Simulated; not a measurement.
Input file for the program:

Input:
```yaml
crystal:
  lattice:
    - [3.7808759659, 0.0, 0.0]
    - [0.0, 3.7808759659, 0.0]
    - [0.0, 0.0, 3.7808759659]
  atoms:
    - { symbol: Cu, position: [0.0, 0.5, 0.5] }
    - { symbol: Cu, position: [0.5, 0.0, 0.5] }
    - { symbol: Cu, position: [0.5, 0.5, 0.0] }
    - { symbol: Au, position: [0.0, 0.0, 0.0] }
kpoints:
  mp_grid: { grid: [11, 11, 11] }
  band_path:
    path:
      - [[0.0, 0.0, 0.0], [0.0, 0.5, 0.0], [0.5, 0.5, 0.0], [0.0, 0.0, 0.0], [0.5, 0.5, 0.5], [0.0, 0.5, 0.0]]  # Γ-X-M-Γ-R-X
      - [[0.5, 0.5, 0.5], [0.5, 0.5, 0.0]]  # R-M
    npoints: 18
basis: { xc_grid: 2 }
hamiltonian:
  xc: pbe
  pseudopotentials: { kind: paw }
scf:
  n_extra_bands: 8
  convergence: { dr2_threshold: 0.0000000001 }
  occupations: { method: gaussian, width: 0.1 }
checkpoint: { write: metal.run }
output:
  forces: true
  stress: true
  eigenvalues: true
  cutoff_correction: 700 eV
  dos:
    e_range: [-15.0, 12.0]
    de: 0.05
    nscf_kmesh: { grid: [16, 16, 16] }
    projected: { site_lists: { cell: [Au, Cu] } }
```

Output (shortened):

```
Pseudopotential: Cu, paw, valence charge 19
Pseudopotential: Au, paw, valence charge 19
Functional definition: PBE
Crystal: 4 atoms, lattice volume = 54.048 Å³
Basis set: ecut = 420 eV, 1021 PW (Γ), exchange–correlation on 54×54×54 points (8 copies of the dense FFT grid, shifted against one another)
Bands: 46, of which v1, the nominal top of the filled ones, is band 38 counted from 1 (37 counted from 0)
Symmetry: 48 space group operations
Space group: Pm-3m (ITA 221), of the structure as read, at distance tolerance 3.8e-5 Å
k-points: 56 of 1331
SCF iter   1: F=—  HF=-33025.017732 eV  |F-HF|=—  |Δ(HF+E_count)|=         —  Δρ=1.41e-3  dr2=7.74e-4  ethr=1.77e-3  ⟨swp⟩=5.5  Hψ=8427  notcnv=0  defer=40
preconditioner: auto → Kerker (q_TF=auto, 2.888 Å⁻¹)
SCF iter   2: F=—  HF=-33025.018435 eV  |F-HF|=—  |Δ(HF+E_count)|=   7.02e-4  Δρ=7.73e-4  dr2=2.93e-4  ethr=1.02e-6  ⟨swp⟩=2.2  Hψ=5082  notcnv=0  defer=51
SCF iter   3: F=—  HF=-33025.018533 eV  |F-HF|=—  |Δ(HF+E_count)|=   9.80e-5  Δρ=3.82e-4  dr2=9.88e-5  ethr=3.86e-7  ⟨swp⟩=2.3  Hψ=3588  notcnv=0  defer=51
SCF iter   4: F=—  HF=-33025.018510 eV  |F-HF|=—  |Δ(HF+E_count)|=   2.23e-5  Δρ=1.34e-4  dr2=1.26e-5  ethr=1.30e-7  ⟨swp⟩=2.0  Hψ=3321  notcnv=0  defer=51
SCF iter   5: F=—  HF=-33025.018504 eV  |F-HF|=—  |Δ(HF+E_count)|=   5.93e-6  Δρ=3.97e-5  dr2=1.34e-6  ethr=1.66e-8  ⟨swp⟩=2.1  Hψ=3510  notcnv=0  defer=51
SCF iter   6: F=—  HF=-33025.018498 eV  |F-HF|=—  |Δ(HF+E_count)|=   6.07e-6  Δρ=1.46e-5  dr2=1.01e-7  ethr=1.76e-9  ⟨swp⟩=2.0  Hψ=3529  notcnv=0  defer=51
SCF iter   7: F=—  HF=-33025.018498 eV  |F-HF|=—  |Δ(HF+E_count)|=   3.02e-8  Δρ=7.38e-6  dr2=1.96e-8  ethr=1.33e-10  ⟨swp⟩=2.0  Hψ=3573  notcnv=0  defer=51
SCF iter   8: F=—  HF=-33025.018498 eV  |F-HF|=—  |Δ(HF+E_count)|=   2.26e-9  Δρ=6.22e-7  dr2=9.87e-11  ethr=1.00e-12  ⟨swp⟩=8.0  Hψ=13487  notcnv=0
SCF iter   9: F=-33025.018498 eV  HF=-33025.018498 eV  |F-HF|=2.91e-11  |Δ(HF+E_count)|=  2.91e-11  Δρ=3.70e-7  dr2=6.67e-11  ethr=1.00e-12  ⟨swp⟩=4.0  Hψ=8993  notcnv=0
SCF 1 converged in 9 iterations: F = -33025.018498 eV  dr2 = 6.67e-11
NSCF: frozen V_eff on 110 k-points
NSCF: frozen V_eff on 165 k-points
SCF converged after 9 iterations
Free energy (F): -33025.018498 eV
Harris-Foulkes:  -33025.018498 eV  (|F-HF|=2.91e-11)
Internal energy: -33025.012129 eV  (E = F + TS)
E sigma→0 (E₀):  -33025.015314 eV
Entropy (-TS):   -0.006369 eV (-1.592 meV/atom)
Estimated correction to a cutoff of 700 eV: -0.011568 eV
Fermi energy:    17.474375 eV
--- Per-component energies (eV) ---
  E_band       = -1303.068890
  E_kinetic    = 1503.026720
  E_local      = -14241.494651  (includes V_loc(G=0)·N_el)
  E_nonlocal   = 1251.029496
  E_hartree    = 6267.813114
  E_xc         = -495.669791
  E_vxc        = -620.618999  (∫ρ·V_xc dr)
  E_paw        = -14702.397261  (= ΣΔE_a)
  E_vpaw       = -1730.638984  (= ΣTr[D̂ρ^β])
  E_aug_tail   = 0.002167  (compensation charges beyond the density's cutoff)
  E_ewald      = -12607.321922
  E_smearing   = -0.006369  (= −TS)
  E_closure    =  0.000000  (closes the sum)
  Σ components = -33025.018498   (vs F -33025.018498, Δ=0.00e0)
  [band-id]    e_kinetic+e_local+e_nonlocal+2·e_hartree+e_vxc+e_vpaw+e_augmentation_tail = -1303.068023   (vs E_band -1303.068890, Δ=8.67e-4)
--- Forces (eV/Å), atoms counted from 1 ---
  atom   1  Cu     0.00000000     0.00000000     0.00000000
  atom   2  Cu     0.00000000     0.00000000     0.00000000
  atom   3  Cu     0.00000000     0.00000000     0.00000000
  atom   4  Au     0.00000000     0.00000000     0.00000000
  max |Σ_I F_I| component: 0.0 eV/Å
--- Stress (GPa, compression-positive) ---
       -0.001890       0.000000       0.000000
        0.000000      -0.001890       0.000000
        0.000000       0.000000      -0.001890
  P = ⅓ Tr σ = -0.0019 GPa (-0.019 kbar)
--- Band table (eV; the first three rows and the last of 56) ---
  k-point 0: bands = ["-94.8971", "-94.8901", "-94.8901", "-88.4949", "-52.2959", "-52.2959", "-52.2959", "-52.2696", "-52.2696", "-52.2696", "-52.2531", "-52.2531", "-52.2531", "-39.9146", "-39.9146", "-39.9146", "7.9934", "11.2403", "11.2403", "12.0405", …
  k-point 1: bands = ["-94.8970", "-94.8902", "-94.8901", "-88.4949", "-52.2954", "-52.2954", "-52.2951", "-52.2697", "-52.2697", "-52.2696", "-52.2540", "-52.2535", "-52.2535", "-39.9149", "-39.9146", "-39.9146", "8.0913", "11.2766", "11.2866", "12.0600", …
  k-point 2: bands = ["-94.8967", "-94.8906", "-94.8901", "-88.4949", "-52.2941", "-52.2941", "-52.2926", "-52.2701", "-52.2701", "-52.2697", "-52.2566", "-52.2545", "-52.2545", "-39.9157", "-39.9146", "-39.9146", "8.3798", "11.3777", "11.4076", "12.1145", …
  k-point 55: bands = ["-94.8926", "-94.8924", "-94.8924", "-88.4948", "-52.3087", "-52.2905", "-52.2904", "-52.2904", "-52.2566", "-52.2566", "-52.2550", "-52.2550", "-52.2550", "-39.9173", "-39.9172", "-39.9172", "11.1787", "11.2062", "11.2062", "12.2914", …
```

Cost: about 29 core-seconds (a rough figure) on shared cores.

Symmetry was held in the PBE relaxation. The run is not spin-polarised. Spin–orbit coupling is left out wherever it is not named.

Potentials: the later of the program's two PAW sets.

The program is a plane-wave DFT code.
